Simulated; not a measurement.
ZnS (zinc blende, F-43m) at seven volumes, plane-wave PAW PBE, scaled uniformly. One row is withheld.

```csv
V (Å³/atom),P (GPa),gap on the k-mesh (eV)
18.347,8.09,2.43
18.952,4.94,2.28
19.557,2.27,2.15
20.161,0.01,2.02
20.766,?,?
21.371,-3.55,1.77
21.976,-4.94,1.65
```

Task: Fit the shown pressures and predict the withheld one.

Result: P = (3/2)B₀(x^(7/2) − x^(5/2))[1 + (3/4)(B′ − 4)(x − 1)] with x = (V₀/V)^(2/3). Least squares on the six rows gives V₀ = 20.164 Å³/atom, B₀ = 69.4 GPa, B′ = 4.44. At V = 20.766, x = 0.9806 and P = -1.91 GPa. The run itself gave -1.92 GPa.

Task: Do the same for the gap.

Result: A parabola in y = ln(V/V₀) gives E_g = 2.02 + (-4.3)y eV plus a y² term too small to pin down from gaps rounded to 0.01 eV; at y = 0.0294 that is 1.89 eV. The run gave 1.89 eV.

Symmetry was held in the PBE relaxation.

Potentials: the later of the program's two PAW sets.
